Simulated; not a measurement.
# Ti$_{3}$N$_{2}$O$_{2}$ as a free-standing sheet: computed properties

Ti$_{3}$N$_{2}$O$_{2}$:
```
CELL_PARAMETERS angstrom
      2.98684     0.00000     0.00000
     -1.49342     2.58668     0.00000
      0.00000     0.00000    40.00000
ATOMIC_POSITIONS crystal
  O  0.00000 0.00000 0.41539
  Ti 0.33333 0.66667 0.43841
  N  0.66667 0.33333 0.46914
  Ti 0.00000 0.00000 0.50000
  N  0.33333 0.66667 0.53086
  Ti 0.66667 0.33333 0.56159
  O  0.00000 0.00000 0.58461
```
The layer is periodic in x and y and isolated along z.

Method: the unnamed program at the r²SCAN+D4 level (PAW). Lattice and atoms are relaxed at this level; other levels are named.

**Structure**

```yaml
In-plane lattice: a = 2.987 Å
distance_between_the_outermost_nuclei: 6.77 Å
```

**Electronic structure**

```yaml
electronic_character: metallic
work_function: 5.47 eV
```

Space group P-3m1 (M3X2T2 MXene-type). The layer was typed in or built on a layer type; whether it exists free-standing was not checked. The r²SCAN+D4 relaxation kept the symmetry of its start; its stability against distortions is not shown here. No spin polarisation was allowed. Without spin polarisation and U, an open-shell compound can come out a false metal.

Potentials: the later of the program's two PAW sets.
